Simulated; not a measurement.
Mg2ZnO3:
```yaml
crystal:
  lattice:
    - [2.99675, 0.00000, 0.00000]
    - [-1.49838, 2.59526, 0.00000]
    - [0.00000, 0.00000, 7.30680]
  atoms:
    - { symbol: Mg, position: [0.33333, 0.66667, 0.66632] }
    - { symbol: Mg, position: [0.66667, 0.33333, 0.33368] }
    - { symbol: Zn, position: [0.00000, 0.00000, 0.00000] }
    - { symbol: O, position: [0.33333, 0.66667, 0.17118] }
    - { symbol: O, position: [0.66667, 0.33333, 0.82882] }
    - { symbol: O, position: [0.00000, 0.00000, 0.50000] }
```

This is the PBEsol-relaxed structure.

Problem. All from plane-wave PAW PBEsol, unless another level is named. What is the static dielectric constant ε0 (ions relaxed, cell fixed)?

Solution. 15.2 (xx = yy), 13.1 (zz).

Problem. Give the electronic dielectric constant ε∞ (DFPT).

Solution. 3.82 (xx = yy), 3.74 (zz).

Problem. Predict the Born charges (a third of the trace).

Solution. Mg +2.07, Zn +2.18, O -2.13 to -2.08 e.

Space group P-3m1. The workflow started from a Materials Project entry (that database holds measured and hypothetical structures alike); the Crystallography Open Database copy checked does not list it. With Mg and Zn taken as one species the cell has the higher symmetry Fm-3m, so it may be an ordered model of a mixed-site phase. Its standing as an ambient phase is unchecked. Symmetry was held in the PBEsol relaxation; of distortions, only those at the zone centre were tested.

Potentials: the later of the program's two PAW sets.
